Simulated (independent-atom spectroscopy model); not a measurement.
# Ba₄NaBi₃O₁₂: calculated X-ray and electron spectroscopy data

Density 7.019 g/cm³ (from a DFT-relaxed cell); formula mass 1390 g/mol; mass fractions Ba 39.5 %, Na 1.7 %, Bi 45.1 %, O 13.8 %.

**X-ray optical constants.** With n = 1 − δ + iβ, δ and β are computed by summing Henke factors over the formula unit; they are rough near edges. The attenuation length counts photoabsorption alone, and no critical angle is given where β exceeds 0.3 δ.

| hν (eV) | δ | β | attenuation length (μm) | critical angle (°) |
| --- | --- | --- | --- | --- |
| 68.2 | 5.181e-02 | 6.146e-02 | 0.0235 | – |
| 524.9 | 1.757e-03 | 1.017e-03 | 0.185 | – |
| 872 | 9.240e-04 | 6.655e-04 | 0.170 | – |
| 1486.7 | 4.423e-04 | 1.551e-04 | 0.428 | – |
| 1740 | 3.321e-04 | 9.397e-05 | 0.603 | 1.48 |
| 1930 | 2.715e-04 | 6.701e-05 | 0.763 | 1.34 |
| 2984.3 | 1.161e-04 | 3.181e-05 | 1.04 | 0.873 |
| 6810 | 2.519e-05 | 3.778e-06 | 3.83 | 0.407 |
| 17479.3 | 3.892e-06 | 2.835e-07 | 19.9 | 0.160 |

The total electron density is 1.76 per Å³.

**Electron-excited X-ray lines.** Simulated for a thin foil from relativistic binary-encounter-Bethe cross sections with tabulated yields, Coster-Kronig feeding and branching; no absorption or detector response. Only a fixed set of main lines is modelled (Kα, Kβ; from Sc Lℓ, Lη, Lα, Lβ1-4,6,15, Lγ1-3; from Gd Mα and Mβ, which are rough), and Siegbahn partners within 80 eV are merged at their weighted mean. Lines under 0.5 % are left out.

Conditions: 120 keV beam, spectrum up to 20 keV.

```
energy (keV)  assignment  relative intensity
       0.525     O Kα1,2               100.0
       1.041    Na Kα1,2                11.4
       2.422    Bi Mα1,2                77.0
       2.525       Bi Mβ                39.2
       3.954       Ba Lℓ                 2.2
       4.331       Ba Lη                0.69
       4.465    Ba Lα1,2                55.8
       4.827      Ba Lβ1                24.8
       4.897    Ba Lβ3,4                 9.7
       5.157   Ba Lβ2,15                 8.8
       5.531      Ba Lγ1                 4.0
       5.804    Ba Lγ2,3                 2.2
       9.419       Bi Lℓ                 2.2
      10.731      Bi Lα2                 4.2
      10.839      Bi Lα1                36.8
      12.480      Bi Lβ6                0.54
      12.691      Bi Lβ4                 1.8
      12.976   Bi Lβ2,15                 7.9
      13.024      Bi Lβ1                13.8
      13.211      Bi Lβ3                 1.9
      15.248      Bi Lγ1                 2.8
      15.709      Bi Lγ3                0.54
```

**X-ray fluorescence.** Calculated with the Sherman equation for a thick sample under monochromatic light: primary fluorescence only, ideal detector. Only a fixed set of main lines is modelled (Kα, Kβ; from Sc Lℓ, Lη, Lα, Lβ1-4,6,15, Lγ1-3; from Gd Mα and Mβ, which are rough), and Siegbahn partners within 80 eV are merged at their weighted mean. Lines under 1 keV or 0.3 % are left out.

Conditions: 12 keV photons, incidence 45°, take-off 45° from the surface.

```
energy (keV)  assignment  relative intensity  depth (μm)
       2.422    Bi Mα1,2                17.9        0.89
       2.525       Bi Mβ                11.0        0.98
       3.954       Ba Lℓ                 3.1         1.2
       4.331       Ba Lη                 1.5         1.4
       4.465    Ba Lα1,2               100.0         1.5
       4.827      Ba Lβ1                66.9         1.8
       4.897    Ba Lβ3,4                30.8         1.8
       4.994      Ba Lβ6                 1.1         1.9
       5.157   Ba Lβ2,15                21.3         2.0
       5.531      Ba Lγ1                10.8         1.8
       5.804    Ba Lγ2,3                 6.7         1.7
```

The depth is the 1/e sampling depth of each line in this geometry.

**Photoelectron survey.** Simulated survey. Each area is atoms × Dirac-Hartree-Slater cross section × dipole angular factor (unpolarised light) × TPP-2M mean free path, with flat transmission and tabulated elemental binding energies, so there are no chemical shifts. The TPP-2M gap parameter is set to 0, which shortens the paths if the solid is an insulator. At this photon energy non-dipole terms are ignored and TPP-2M is extrapolated. Listed are full shells bound by more than 14 eV, with kinetic energy above 150 eV and area above 1 % of the strongest (a doublet is listed only if both partners pass the cuts on binding and kinetic energy, and then whole if its stronger partner passes 1 %); Auger lines and the 2s levels of N, O and F are left out, and shallow levels are bands in real solids.

Conditions: photon energy 9251.7 eV, 45° between source and analyser.

```
binding energy (eV)  assignment  relative intensity
               23.8    Bi 5d5/2                 2.3
               26.9    Bi 5d3/2                 1.7
               89.9    Ba 4d5/2                 2.0
               92.6    Ba 4d3/2                 1.4
               92.6    Bi 5p3/2                 4.3
              119.0    Bi 5p1/2                 2.7
              157.0    Bi 4f7/2                 2.2
              159.3       Bi 5s                 2.4
              162.3    Bi 4f5/2                 1.8
              178.6    Ba 4p3/2                 6.5
              192.0    Ba 4p1/2                 3.8
              253.5       Ba 4s                 4.7
              440.1    Bi 4d5/2                16.7
              464.0    Bi 4d3/2                12.6
              532.0        O 1s                 4.9
              678.8    Bi 4p3/2                21.2
              780.5    Ba 3d5/2                10.0
              795.7    Ba 3d3/2                 7.2
              805.2    Bi 4p1/2                12.5
              939.0       Bi 4s                 9.9
             1063.0    Ba 3p3/2                28.9
             1070.8       Na 1s                 1.5
             1137.0    Ba 3p1/2                17.0
             1293.0       Ba 3s                18.2
             2580.0    Bi 3d5/2                63.9
             2688.0    Bi 3d3/2                47.8
             3177.0    Bi 3p3/2                67.1
             3696.0    Bi 3p1/2                35.6
             3999.0       Bi 3s                23.7
             5247.0    Ba 2p3/2               100.0
             5624.0    Ba 2p1/2                55.4
             5989.0       Ba 2s                39.8
```
